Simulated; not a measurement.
The relaxed structure here is a generated cell of Si: the first start was made by placing the elements on the sites of a structure type, and the end was not matched to a known phase here, so it may be hypothetical. Known forms of Si include space group No. 227.

The end point of a relaxation of Si. Calculation: r2SCAN (plane waves to 500 eV, PAW, scalar-relativistic).

```xyz
4
Lattice="3.8320 0.0000 0.0000 -1.9160 3.3186 0.0000 0.0000 0.0000 6.3417" Properties=species:S:1:pos:R:3 pbc="T T T"
Si     0.0000     2.2124     0.4000
Si     1.9160     1.1062     3.5709
Si     1.9160     1.1062     5.9417
Si     0.0000     2.2124     2.7708
```

Determine the symmetry and give the standard cell with its independent sites.

Space group P6₃/mmc (No. 194); a = 3.8320 Å, b = 3.8320 Å, c = 6.3417 Å, α = 90.00°, β = 90.00°, γ = 120.00°

```
atom  site  symmetry       x       y       z
----  ----  --------  ------  ------  ------
Si      4f       3m.  0.3333  0.6667  0.0631
```

This is the AFLOW prototype A_hP4_194_f (as in C).

Give the shortest distances between elements (the closest pairs, up to four, under 3.6 Å).

Si–Si 2.35 Å.

```json
{
  "volume_per_atom": "20.16 Å³",
  "density": "2.31 g/cm³",
  "band_gap": "0.61 eV, indirect (valence top at Γ, conduction bottom at M) (no spin-orbit coupling)",
  "smallest_direct_gap": "1.36 eV at Γ"
}
```

No spin polarisation in the result.

The run could not lose the symmetry of its start; a randomly shaken copy of 8 atoms returns to this structure.
